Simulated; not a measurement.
Problem. ScAu (CsCl type, space group No. 221) is relaxed with DFT-LDA with PAW potentials. What lattice parameters of the conventional cell result?

Solution. a = 3.321 Å.

Space group Pm-3m (CsCl type). The workflow started from a Materials Project entry (that database holds measured and hypothetical structures alike); the Crystallography Open Database files this formula in space group No. 221, but the cells were not matched. Whether it is the stable phase at ambient conditions was not checked. Symmetry was held in the LDA relaxation; of distortions, only those at the zone centre were tested. The run is not spin-polarised. Scalar-relativistic: spin–orbit coupling is off unless named, which matters more the heavier the elements.

Potentials: the later of the program's two PAW sets.
